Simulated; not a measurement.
Consider the following.

BeS:
```cif
data_Be4S4
_chemical_formula_sum 'Be4 S4'
_space_group_name_H-M_alt 'Pnma'
_space_group_IT_number 62
_space_group_name_Hall '-P 2ac 2n'
_cell_length_a 5.92134
_cell_length_b 3.48500
_cell_length_c 5.96919
_cell_angle_alpha 90.000
_cell_angle_beta 90.000
_cell_angle_gamma 90.000
loop_
_atom_site_label
_atom_site_type_symbol
_atom_site_symmetry_multiplicity
_atom_site_Wyckoff_symbol
_atom_site_fract_x
_atom_site_fract_y
_atom_site_fract_z
_atom_site_occupancy
Be1 Be 4 c 0.14524 0.25000 0.90521 1
S1 S 4 c 0.21745 0.75000 0.08501 1
```

This is the r²SCAN+D4-relaxed structure.

Problem. All from DFT-r²SCAN+D4 with PAW potentials, unless another level is named. Estimate the Bader charges.

Solution. Be +1.68, S -1.68 e.

The start of the workflow was typed in or built on a structure type; neither database checked (COD, Materials Project) lists it. COD files the formula under space group No. 216, so this cell is another polymorph or a model. Whether it is the stable phase at ambient conditions was not checked. The r²SCAN+D4 relaxation kept the symmetry of its start; its stability against distortions is not shown here. The volume moved by 24 % from the start of the relaxation.

Potentials: the earlier of the program's two PAW sets. The files were generated under PBE; for other functionals the program regenerates the frozen cores, and for LDA and PBEsol the local potential too.
